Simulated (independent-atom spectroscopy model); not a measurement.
X-ray reflectivity of W / NiO / CaF₂ / Be / Si

Model calculation of the specular X-ray reflectivity by Parratt recursion with Névot-Croce roughness and Henke factors; no beam divergence or background; θ is the grazing angle of incidence, not 2θ. Photon energy 8047.8 eV; layers from the top.

| layer | density (g/cm³) | thickness (nm) | roughness of its top (nm) |
| --- | --- | --- | --- |
| W | 16.58 | 1.89 | 0.63 |
| NiO | 5.69 | 3.83 | 0.63 |
| CaF₂ | 3.15 | 4.17 | 0.88 |
| Be | 1.63 | 7.17 | 0.3 |
| Si | 2.33 | substrate | 0.38 |

(θ (°), log₁₀ R): (0.100, -0.02), (0.150, -0.03), (0.200, -0.04), (0.250, -0.16), (0.300, -0.21), (0.350, -0.33), (0.400, -0.56), (0.450, -0.86), (0.500, -1.05), (0.550, -1.16), (0.600, -1.30), (0.650, -1.45), (0.700, -1.57), (0.750, -1.66), (0.800, -1.78), (0.850, -1.96), (0.900, -2.15), (0.950, -2.24), (1.000, -2.22), (1.050, -2.22), (1.100, -2.29), (1.150, -2.42), (1.200, -2.57), (1.250, -2.70), (1.300, -2.84), (1.350, -3.02), (1.400, -3.25), (1.450, -3.42), (1.500, -3.43), (1.550, -3.41), (1.600, -3.48), (1.650, -3.66), (1.700, -3.93), (1.750, -4.22), (1.800, -4.42), (1.850, -4.57), (1.900, -4.77), (1.950, -4.92), (2.000, -4.85), (2.050, -4.76), (2.100, -4.81), (2.150, -5.03), (2.200, -5.49), (2.250, -6.36), (2.300, -6.35), (2.350, -5.99), (2.400, -5.96), (2.450, -6.06), (2.500, -6.11), (2.550, -6.16), (2.600, -6.36), (2.650, -6.74), (2.700, -6.63), (2.750, -6.23), (2.800, -6.03), (2.850, -6.02), (2.900, -6.17), (2.950, -6.47), (3.000, -6.93), (3.050, -7.53)

The reflectivity stays below one half from 0.35° on. Away from its ends the grid shows 3 minima deeper than 0.02 in log₁₀ R, and log₁₀ R is -7.5 at 3.05°.
